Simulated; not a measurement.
hypothetical CoSi2 (space group P6/mmm)

```
CoSi2
1.0
    4.16386     0.00000     0.00000
   -2.08193     3.60601     0.00000
    0.00000     0.00000     2.49951
Co Si
1 2
Direct
  0.00000   0.00000   0.00000
  0.33333   0.66667   0.50000
  0.66667   0.33333   0.50000
```

Equation-of-state scan: isotropic scaling of the cell above, V₀ being its volume. Symmetry pins the atoms to their sites.

These are PBE (plane waves to 420 eV, PAW, scalar-relativistic) values and carry that method's errors. k mesh 13×13×18 (Γ-centred), Fermi-Dirac smearing 0.05 eV. Energies are smeared free energies. Compression counts positive. With the shape held, the modulus is that of even scaling; a crystal free to change shape is softer. CoSi2 is run without spin polarisation. CoSi2 was placed on the given prototype; in this space group it isn't among the measured cells at hand, so it is a hypothetical phase, unless it forms under other conditions; the measured ambient cells at hand have space group No. 225. CoSi2 was relaxed with its symmetry unable to fall. ΔE is measured from the relaxed starting cell. The last digit holds for this mesh only.

```json
[
 {"V (Å³/atom)": "11.259", "ΔE (meV/atom)": "70.8"},
 {"V (Å³/atom)": "11.468", "ΔE (meV/atom)": "47.5"},
 {"V (Å³/atom)": "11.676", "ΔE (meV/atom)": "29.4"},
 {"V (Å³/atom)": "11.884", "ΔE (meV/atom)": "16.0"},
 {"V (Å³/atom)": "12.093", "ΔE (meV/atom)": "6.9"},
 {"V (Å³/atom)": "12.301", "ΔE (meV/atom)": "1.7"},
 {"V (Å³/atom)": "12.510", "ΔE (meV/atom)": "0.0"},
 {"V (Å³/atom)": "12.719", "ΔE (meV/atom)": "1.6"},
 {"V (Å³/atom)": "12.927", "ΔE (meV/atom)": "withheld"},
 {"V (Å³/atom)": "13.135", "ΔE (meV/atom)": "13.2"},
 {"V (Å³/atom)": "13.344", "ΔE (meV/atom)": "22.8"},
 {"V (Å³/atom)": "13.552", "ΔE (meV/atom)": "34.6"},
 {"V (Å³/atom)": "13.761", "ΔE (meV/atom)": "48.4"}
]
```

Task: Fit a third-order Birch-Murnaghan form (E₀, V₀, B₀, B₀′ free) to the given rows and predict ΔE at V = 12.927.

Result: Least squares on the 12 given rows: ΔE = E₀ + (9V₀B₀/16)·y²·[2 + (B₀′ − 4)y], y = (V₀/V)^(2/3) − 1, with V₀ = 12.510 Å³/atom, B₀ = 148.5 GPa (160.2 GPa = 1 eV/Å³; the term in eV is multiplied by 1000), B₀′ = 4.68, E₀ = 0.02 meV/atom; root-mean-square residual 0.02 meV/atom. At 12.927 the fit gives 6.1 meV/atom; the calculation gives 6.1 meV/atom, the same to the digits shown. For the pressure the fit gives -4.5 GPa against the computed -4.5 GPa.

(A scan under strain: stresses follow from slopes of the energy per volume, elastic moduli from its curvatures.)
